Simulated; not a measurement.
ThCd (NaTl-type structure)

The computed numbers are results of PBEsol, scalar-relativistic (no spin polarisation) in a plane-wave PAW code at 420 eV, 8×8×8 k-mesh, Gaussian smearing of 0.05 eV. The datasets are the program's generated set soft_2.

```
Th Cd
1.0
     0.00000    3.77076    3.77076
     3.77076    0.00000    3.77076
     3.77076    3.77076    0.00000
Th Cd
2 2
Cartesian
  5.6561 5.6561 5.6561
  3.7708 3.7708 3.7708
  0.0000 0.0000 0.0000
  1.8854 1.8854 1.8854
```

The structure was built from a prototype; whether the compound forms in it isn't claimed.

Path: Γ–X–U | K–Γ–L–W–X, with Γ = (0.000, 0.000, 0.000), X = (0.500, 0.000, 0.500), U = (0.625, 0.250, 0.625), K = (0.375, 0.375, 0.750), L = (0.500, 0.500, 0.500), W = (0.500, 0.250, 0.750) in reciprocal vectors of the calculation's cell.

Task: Is it a metal or an insulator, and if it has a gap, where are the band edges on this path?

Result: A metal: bands cross the Fermi level.

Levels between -3 and 5 eV from the Fermi level at the path's named points:
| point | below E_F (eV) | above E_F (eV) |
| --- | --- | --- |
| Γ | -1.10 -1.10 -1.10 -0.58 -0.58 | 0.37 0.81 1.00 1.00 1.00 1.42 1.42 1.42 1.81 1.81 1.81 2.67 2.67 2.67 2.97 2.97 2.97 3.95 |
| X | -1.17 -1.17 -0.68 -0.68 | 0.41 0.41 1.35 1.35 1.39 1.39 1.57 1.57 1.91 1.91 2.42 2.42 2.46 2.46 3.05 3.05 3.83 3.83 4.24 4.24 |
| U and K | -1.80 -1.79 -0.29 -0.18 | 0.36 0.61 0.96 1.03 1.09 1.53 1.78 1.94 2.10 2.10 2.18 2.34 2.46 2.62 3.12 3.40 3.60 4.00 4.29 4.41 4.84 |
| L | -2.00 -2.00 -0.55 -0.55 | 0.03 0.17 1.38 1.49 1.65 1.65 1.78 1.78 2.27 2.27 2.30 2.30 2.45 2.74 2.90 3.47 4.03 4.03 4.76 4.76 |
| W | -1.49 -1.49 -0.57 -0.57 | 0.49 0.49 0.97 0.97 1.28 1.28 1.95 1.95 2.15 2.15 2.24 2.24 2.51 2.51 3.25 3.25 3.83 3.83 4.60 4.60 4.78 4.78 |

These numbers lack spin–orbit coupling.

The PBEsol single point behind this (4 atoms in its input) took 13 s of wall time on 4 threads (processor not recorded). The program was a development build.
